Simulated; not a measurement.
PI$_{2}$:
Space group P-1 (No. 2); a = 4.2079 Å, b = 6.7966 Å, c = 7.1215 Å, α = 80.84°, β = 75.12°, γ = 81.48°

```
atom  site  symmetry       x       y       z
----  ----  --------  ------  ------  ------
P       2i         1  0.3815  0.8589  0.0385
I       2i         1  0.4291  0.2287  0.6525
I       2i         1  0.1746  0.3178  0.1994
```

Relaxed with LDA.

Q: Decompose the optical modes at the zone centre into irreducible representations, and say which are infrared and Raman allowed.

A: Point group -1: Γ_opt = 9Ag + 6Au. Infrared: Au. Raman: Ag.

Q: Assign frequencies (DFPT, plane-wave PAW LDA; without the LO–TO term).

A: Ag 37, Ag 48, Au 53, Ag 61, Au 70, Au 74, Ag 81, Ag 87, Au 104, Ag 114, Au 282, Ag 285, Ag 308, Au 312, Ag 436 cm⁻¹.

The workflow started from an entry of the Crystallography Open Database (COD, 120 K). Whether it is the stable phase at ambient conditions was not checked. The cell was relaxed with LDA under the symmetry of its start; phonons on a q-mesh show no instability. A crystal of weakly bound molecules computed without a dispersion correction: the cell and the soft elastic constants depend strongly on that. Scalar-relativistic: spin–orbit coupling is off unless named, which matters more the heavier the elements.

Potentials: the later of the program's two PAW sets.
